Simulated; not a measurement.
Vacancy hop by nudged elastic band: LaBr₂

Run with:

```bash
dft run input.yaml --threads 4 --pin off --max-ram 8192MiB --backend cpu --events-out ev --progress --plain --runs-dir out
```

input.yaml:

```yaml
crystal:
  lattice:
    - [4.12774982, 7.14947241, 0.0]
    - [-4.127754, 7.14947482, 0.0]
    - [0.0, 0.0, 13.99819]
  atoms:
    - { symbol: La, position: [-0.00285173, 0.0032317, 0.24815972] }
    - { symbol: La, position: [-0.00492742, 0.00141767, 0.75176295] }
    - { symbol: Br, position: [0.16231788, 0.16576715, 0.38992067] }
    - { symbol: Br, position: [0.33047927, 0.34053178, 0.89264075] }
    - { symbol: Br, position: [0.16598485, 0.16526233, 0.1086067] }
    - { symbol: Br, position: [0.33369451, 0.33011768, 0.60956727] }
    - { symbol: La, position: [-0.00044744, 0.5008894, 0.24787553] }
    - { symbol: La, position: [-0.00011667, 0.50210843, 0.75085329] }
    - { symbol: Br, position: [0.16609229, 0.66512137, 0.38789202] }
    - { symbol: Br, position: [0.3328744, 0.83727737, 0.89029046] }
    - { symbol: Br, position: [0.16537833, 0.66618459, 0.10684954] }
    - { symbol: Br, position: [0.33068784, 0.83429043, 0.61211919] }
    - { symbol: La, position: [0.50003824, 0.00012145, 0.24933088] }
    - { symbol: La, position: [0.50415984, 0.00112252, 0.75118271] }
    - { symbol: Br, position: [0.66908805, 0.16684402, 0.38894876] }
    - { symbol: Br, position: [0.83274085, 0.3308086, 0.88976624] }
    - { symbol: Br, position: [0.66580171, 0.16843832, 0.11014968] }
    - { symbol: Br, position: [0.82933343, 0.33498787, 0.60799279] }
    - { symbol: La, position: [0.50289273, 0.50014305, 0.75144403] }
    - { symbol: Br, position: [0.6677467, 0.66292341, 0.39181325] }
    - { symbol: Br, position: [0.83436889, 0.82974297, 0.89324453] }
    - { symbol: Br, position: [0.66813963, 0.66627711, 0.1094887] }
    - { symbol: Br, position: [0.83566955, 0.83535867, 0.60940545] }
kpoints:
  mp_grid: { grid: [2, 2, 1] }
magnetization:
  spin_polarized: false
scf:
  occupations: { method: cold, width: 0.15 }
hamiltonian:
  pseudopotentials: { kind: paw }
  xc: pbe
basis:
  ecutwfc: 420
neb:
  images: 3
  relax_end_points: true
  climbing: true
  f_tol: 0.05
  max_iterations: 40
  order_check: false
  final_atoms:
    - { symbol: La, position: [-0.49670239, 0.50088614, 0.24996507] }
    - { symbol: La, position: [-0.00492742, 0.00141767, 0.75176295] }
    - { symbol: Br, position: [0.16231788, 0.16576715, 0.38992067] }
    - { symbol: Br, position: [0.33047927, 0.34053178, 0.89264075] }
    - { symbol: Br, position: [0.16598485, 0.16526233, 0.1086067] }
    - { symbol: Br, position: [0.33369451, 0.33011768, 0.60956727] }
    - { symbol: La, position: [-0.00044744, 0.5008894, 0.24787553] }
    - { symbol: La, position: [-0.00011667, 0.50210843, 0.75085329] }
    - { symbol: Br, position: [0.16609229, 0.66512137, 0.38789202] }
    - { symbol: Br, position: [0.3328744, 0.83727737, 0.89029046] }
    - { symbol: Br, position: [0.16537833, 0.66618459, 0.10684954] }
    - { symbol: Br, position: [0.33068784, 0.83429043, 0.61211919] }
    - { symbol: La, position: [0.50003824, 0.00012145, 0.24933088] }
    - { symbol: La, position: [0.50415984, 0.00112252, 0.75118271] }
    - { symbol: Br, position: [0.66908805, 0.16684402, 0.38894876] }
    - { symbol: Br, position: [0.83274085, 0.3308086, 0.88976624] }
    - { symbol: Br, position: [0.66580171, 0.16843832, 0.11014968] }
    - { symbol: Br, position: [0.82933343, 0.33498787, 0.60799279] }
    - { symbol: La, position: [0.50289273, 0.50014305, 0.75144403] }
    - { symbol: Br, position: [0.6677467, 0.66292341, 0.39181325] }
    - { symbol: Br, position: [0.83436889, 0.82974297, 0.89324453] }
    - { symbol: Br, position: [0.66813963, 0.66627711, 0.1094887] }
    - { symbol: Br, position: [0.83566955, 0.83535867, 0.60940545] }
```

Origin of the cell: a database entry, scaled a little.

The cell is 2×2×1 cells of LaBr2 with one La taken out; atom 1 (La) hops into the empty site, 4.09 Å away before the end points are relaxed. All atoms were shaken by about 0.02 Å first.

Output (shortened):

```
Warning: neb: disabling space-group detection — the band's intermediate images generally break the endpoint symmetry, so no spatial operation reduces the k-mesh or symmetrises the density, ex […]
Pseudopotentials: kind: paw
Pseudopotential: La, paw, valence charge 11, recommended cutoff 420 eV (normal), La.paw
Pseudopotential: Br, paw, valence charge 7, recommended cutoff 420 eV (normal), Br.paw
Functional definition: PBE
  exchange = pbe_x(kappa = kappa, mu = beta*pi^2/3)
  correlation = pbe_c(beta = beta)
parallel-image band execution: 2 concurrent image workers
NEB image 0
Crystal: 23 atoms, lattice volume = 826.208 Å³
Basis set: ecut = 420 eV, 16181 PW (Γ), exchange–correlation on 120×120×192 points (8 copies of the dense FFT grid, shifted against one another)
Bands: 118, of which v1, the nominal top of the filled ones, is band 95 counted from 1 (94 counted from 0)
[… 6 lines left out …]
Initial density: superposition of atomic densities (neutral atoms: chi_scale 0, normalization atom), corrected by the library's trained network
Functional: x = pbe(κ = 0.804, μ = 0.219515), c = pbe(β = 0.066725)
SCF iter   1: F=—  HF=-88322.035705 eV  Δρ=4.84e-3  dr2=2.01e0
SCF iter   2: F=—  HF=-88322.018890 eV  S|Δr|=    0.00e0  Δρ=7.15e-3  dr2=3.99e0  defer=6
SCF iter   3: F=—  HF=-88321.963484 eV  S|Δr|=    0.00e0  Δρ=1.82e-3  dr2=1.24e-1
[… 11 lines left out …]
SCF iter  15: F=—  HF=-88321.961921 eV  S|Δr|=    0.00e0  Δρ=4.00e-6  dr2=4.49e-7
SCF iter  16: F=—  HF=-88321.961921 eV  S|Δr|=    0.00e0  Δρ=2.71e-6  dr2=2.41e-7
SCF iter  17: F=-88321.961921 eV  HF=-88321.961921 eV  S|Δr|=    0.00e0  Δρ=1.46e-6  dr2=7.37e-8
NEB iter   1: max|band force component| = 1.413e1 eV/Å  barrier→ = 6.6496 eV  barrier← = 6.5889 eV  Δτ_max = 0.2000 Å  (89 SCF iters)
NEB iter   2: max|band force component| = 4.672e0 eV/Å  barrier→ = 2.3333 eV  barrier← = 2.2727 eV  Δτ_max = 0.1980 Å  (64 SCF iters)
NEB iter   3: max|band force component| = 2.868e0 eV/Å  barrier→ = 1.3940 eV  barrier← = 1.3333 eV  Δτ_max = 0.1991 Å  (51 SCF iters)
NEB iter   4: max|band force component| = 1.420e0 eV/Å  barrier→ = 0.8357 eV  barrier← = 0.7751 eV  Δτ_max = 0.1979 Å  (55 SCF iters)
NEB iter   5: max|band force component| = 8.784e-1 eV/Å  barrier→ = 0.7098 eV  barrier← = 0.6492 eV  Δτ_max = 0.1892 Å  (51 SCF iters)
NEB iter   6: max|band force component| = 2.986e-1 eV/Å  barrier→ = 0.6563 eV  barrier← = 0.5956 eV  CI = image 2  Δτ_max = 0.0901 Å  (46 SCF iters)
NEB iter   7: max|band force component| = 2.058e-1 eV/Å  barrier→ = 0.6431 eV  barrier← = 0.5824 eV  CI = image 2  Δτ_max = 0.1968 Å  (43 SCF iters)
NEB iter   8: max|band force component| = 1.258e0 eV/Å  barrier→ = 0.6377 eV  barrier← = 0.5770 eV  CI = image 1  Δτ_max = 0.0997 Å  (43 SCF iters)
NEB iter   9: max|band force component| = 3.132e-1 eV/Å  barrier→ = 0.6427 eV  barrier← = 0.5821 eV  CI = image 1  Δτ_max = 0.1875 Å  (41 SCF iters)
NEB iter  10: max|band force component| = 1.016e-1 eV/Å  barrier→ = 0.6316 eV  barrier← = 0.5709 eV  CI = image 1  Δτ_max = 0.0677 Å  (40 SCF iters)
[… 21 lines left out …]
NEB iter  32: max|band force component| = 6.467e-1 eV/Å  barrier→ = 0.1763 eV  barrier← = 0.1157 eV  CI = image 1  Δτ_max = 0.2000 Å  (37 SCF iters)
NEB iter  33: max|band force component| = 5.007e-1 eV/Å  barrier→ = 0.0777 eV  barrier← = 0.0170 eV  CI = image 1  Δτ_max = 0.2000 Å  (42 SCF iters)
NEB iter  34: max|band force component| = 1.881e0 eV/Å  barrier→ = 0.0377 eV  barrier← = -0.0230 eV  CI = image 3  Δτ_max = 0.2000 Å  (42 SCF iters)
NEB iter  35: max|band force component| = 6.316e-1 eV/Å  barrier→ = 0.0715 eV  barrier← = 0.0108 eV  CI = image 1  Δτ_max = 0.2000 Å  (48 SCF iters)
NEB iter  36: max|band force component| = 1.743e0 eV/Å  barrier→ = 0.0317 eV  barrier← = -0.0290 eV  CI = image 3  Δτ_max = 0.2000 Å  (49 SCF iters)
NEB iter  37: max|band force component| = 1.019e0 eV/Å  barrier→ = 0.2237 eV  barrier← = 0.1630 eV  CI = image 1  Δτ_max = 0.2000 Å  (48 SCF iters)
NEB iter  38: max|band force component| = 6.731e-1 eV/Å  barrier→ = 0.1433 eV  barrier← = 0.0826 eV  CI = image 1  Δτ_max = 0.1933 Å  (49 SCF iters)
NEB iter  39: max|band force component| = 6.576e-1 eV/Å  barrier→ = 0.1047 eV  barrier← = 0.0440 eV  CI = image 1  Δτ_max = 0.1960 Å  (43 SCF iters)
NEB iter  40: max|band force component| = 5.621e-1 eV/Å  barrier→ = 0.0523 eV  barrier← = -0.0084 eV  CI = image 1  Δτ_max = 0.1571 Å  (41 SCF iters)
Error: NEB band did not converge after 40 iterations: max|band force component| = 5.62e-1 eV/Å (threshold 5.0e-2); raise `neb.max_iterations` in a new run, which can start from the last band […]
  atom  22  Br     0.006446     0.004128    -0.003133
  atom  23  Br    -0.007975    -0.004944     0.000354
  max |Σ_I F_I| component: 9.50e-5 eV/Å
  k-point 0: bands = ["-27.5873", "-27.5541", "-27.5465", "-27.3867", "-27.3421", "-27.3383", "-27.3344", "-11.9476", "-11.8771", "-11.8647", "-11.8608", "-11.8529", "-11.8161", "-11.8106", " […]
  k-point 1: bands = ["-27.5801", "-27.5595", "-27.5484", "-27.3633", "-27.3629", "-27.3387", "-27.3368", "-11.9129", "-11.7937", "-11.7790", "-11.7732", "-11.7032", "-11.6398", "-11.6011", " […]
  k-point 2: bands = ["-27.5790", "-27.5620", "-27.5470", "-27.3637", "-27.3623", "-27.3392", "-27.3366", "-11.9093", "-11.7849", "-11.7794", "-11.7716", "-11.7013", "-11.6346", "-11.5971", " […]
  k-point 3: bands = ["-27.5811", "-27.5544", "-27.5524", "-27.3662", "-27.3589", "-27.3421", "-27.3346", "-11.9133", "-11.7871", "-11.7811", "-11.7749", "-11.7036", "-11.6398", "-11.5989", " […]
Error: NEB band did not converge after 40 iterations: max|band force component| = 5.62e-1 eV/Å (threshold 5.0e-2); raise `neb.max_iterations` in a new run, which can start from the last band […]
```

No converged result was reached.

Caveats: no spin-orbit coupling, though heavy elements are present; the k mesh is coarse if the cell is a metal; a small cell with a neutral vacancy and no spin, whose shape can make like sites unlike; the cell is held at a rescaled volume, and strain moves barriers; the hop was drawn among near neighbours and need not be the easiest path; few images and a loose tolerance, and neither the top nor the ends were tested for their order.

The run took 1700 s of wall time on 4 CPU thread(s) of a shared host, from the program's own first density.
